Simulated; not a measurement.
The relaxed structure here is a generated cell of MgPd: the first start was made by a random draw of sites in a space group, and the end was not matched to a known phase here, so it may be hypothetical.

The end point of a relaxation of MgPd. Space group Fmmm (No. 69). Computed with PBEsol (plane waves to 420 eV, PAW, scalar-relativistic).

```cif
data_Mg3Pd3
_chemical_formula_sum 'Mg3 Pd3'
_space_group_name_H-M_alt 'P 1'
_space_group_IT_number 1
_cell_length_a 6.29053
_cell_length_b 5.35176
_cell_length_c 5.27666
_cell_angle_alpha 72.574
_cell_angle_beta 54.264
_cell_angle_gamma 53.161
loop_
_space_group_symop_operation_xyz
  'x, y, z'
loop_
_atom_site_label
_atom_site_type_symbol
_atom_site_fract_x
_atom_site_fract_y
_atom_site_fract_z
_atom_site_occupancy
Mg1 Mg 0.50000 0.00000 0.00000 1
Mg2 Mg 0.00000 0.50000 0.50000 1
Mg3 Mg 0.50000 0.50000 0.50000 1
Pd1 Pd 0.50000 0.00000 0.50000 1
Pd2 Pd 0.00000 0.50000 0.00000 1
Pd3 Pd 0.00000 0.00000 0.00000 1
```

| Property | Result |
|---|---|
| Volume per atom | 19.18 Å³ |
| Density | 5.66 g/cm³ |
| Band gap | no gap (metallic) |
| Density of states at the Fermi level | about 0.33 states/eV/atom (0.05 eV Fermi–Dirac broadening, 11×11×11 k-mesh) |
| Shortest distances | Mg–Pd 2.64 Å; Pd–Pd 2.68 Å; Mg–Mg 2.91 Å |
| k-mesh | 11×11×11 |

Band energies at high-symmetry points (eV from the Fermi level; labels of this space group; no spin-orbit coupling), from −5 eV up to 5.0 eV:

| point | energies |
|---|---|
| Γ | -4.77 -4.49 -4.24 -4.12 -3.99 -3.31 -3.30 -2.60 -2.23 -2.07 -1.52 -1.07 -0.96 -0.88 -0.12 0.16 0.66 0.69 1.00 1.64 2.62 4.03 4.28 4.46 |
| Y | -4.76 -4.14 -4.09 -4.07 -4.01 -3.54 -3.46 -3.03 -3.02 -2.24 -2.19 -1.41 -1.04 -0.95 -0.86 -0.77 -0.19 0.49 2.16 2.35 2.90 3.74 4.83 |
| T | -4.72 -3.95 -3.72 -3.71 -3.60 -3.60 -3.44 -3.11 -2.98 -2.52 -2.49 -2.42 -2.25 -2.17 -2.07 -1.75 -1.48 -0.91 -0.63 0.49 0.56 |
| Z | -4.35 -4.06 -4.06 -3.69 -3.09 -3.07 -2.74 -2.66 -2.49 -2.43 -2.22 -2.17 -2.16 -2.16 -2.07 -1.92 0.34 0.65 1.60 2.33 2.46 |
| Σ0 | -4.69 -3.94 -3.71 -3.71 -3.70 -3.62 -3.39 -3.14 -2.99 -2.59 -2.53 -2.53 -2.15 -2.11 -1.99 -1.75 -1.48 -0.90 -0.68 0.50 0.74 |
| U0 | -4.69 -3.94 -3.71 -3.71 -3.70 -3.62 -3.39 -3.14 -2.99 -2.59 -2.53 -2.53 -2.15 -2.11 -1.99 -1.75 -1.48 -0.90 -0.68 0.50 0.74 |
| C0 | -4.55 -4.43 -4.12 -4.09 -3.66 -3.56 -3.55 -3.24 -3.13 -3.08 -2.93 -2.81 -2.20 -2.13 -1.59 -1.21 -0.87 -0.80 -0.50 3.89 4.22 4.29 |
| A0 | -4.55 -4.43 -4.12 -4.09 -3.66 -3.56 -3.55 -3.24 -3.13 -3.08 -2.93 -2.81 -2.20 -2.13 -1.59 -1.21 -0.87 -0.80 -0.50 3.89 4.22 4.29 |

No spin polarisation in the result.

The run could not lose the symmetry of its start, so the end can be a saddle point.

All atoms sit on sites fixed by symmetry, so only the cell could relax.
